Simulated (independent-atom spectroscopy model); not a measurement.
Calculated for a thin film: kinematic factor at the mean atomic weight, Rutherford cross section in the laboratory frame with L'Ecuyer screening, area = atoms × cross section. Energy loss, isotope splitting and nuclear resonances are left out, resolution is ideal, and atoms about as light as the ion give no peak. Conditions: 1.5 MeV ⁴He ions, scattering angle 170°.

Question: Which composition gives this spectrum?

```
energy (keV)  relative intensity
        1128                16.3
        1205                24.8
        1364               100.0
```

In this model the signal per atom, relative to the largest, is 0.147 for the peak at 1128, 0.223 for the peak at 1205, 1.00 for the peak at 1364.

A. ErFe₂Ge₂
B. ErFe₆Ge₆
C. Er₃FeGe₃
D. Er₉Fe₁₀Ge₁₀

Answer: D. Assignments: 1128 Fe, 1205 Ge, 1364 Er. Intensity over signal per atom gives Fe 16.3/0.147 ≈ 110, Ge 24.8/0.223 ≈ 110, Er 100.0/1.00 ≈ 100, in the ratio 10 : 10 : 9.
